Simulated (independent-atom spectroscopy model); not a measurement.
# WS₂: photoelectron survey

Material: WS₂, density 7.5 g/cm³ (nominal value). Peak areas are calculated for a homogeneous solid (computed cross sections, dipole angular factors, TPP-2M paths, tabulated binding energies of the elements, no chemical shifts). The TPP-2M gap parameter is 1.3 eV. Listed are full shells bound by more than 14 eV, with kinetic energy above 150 eV and area above 1 % of the strongest (a doublet is listed only if both partners pass the cuts on binding and kinetic energy, and then whole if its stronger partner passes 1 %); Auger lines and the 2s levels of N, O and F are left out, and shallow levels are bands in real solids.

Input settings:

```yaml
task: "xps"
elements: ["W", "S"]
counts: [1, 2]
density: 7.5   # g/cm^3
photon_energy: 1486.7   # eV
source_analyser_angle: 90   # deg
valence_electrons: 18
tpp_gap_parameter: 1.3   # eV
```

Conditions: photon energy 1486.7 eV, 90° between source and analyser.

Peaks as binding energy (eV) (assignment, relative intensity): 31.4 (W 4f7/2, 60.7), 33.6 (W 4f5/2, 47.8), 36.8 (W 5p3/2, 10.1), 45.3 (W 5p1/2, 4.6), 75.6 (W 5s, 4.9), 162.5 (S 2p3/2, 23.4), 163.6 (S 2p1/2, 11.9), 230.9 (S 2s, 34.3), 243.5 (W 4d5/2, 100.0), 255.9 (W 4d3/2, 67.9), 423.6 (W 4p3/2, 50.1), 490.4 (W 4p1/2, 19.4), 594.1 (W 4s, 16.7).
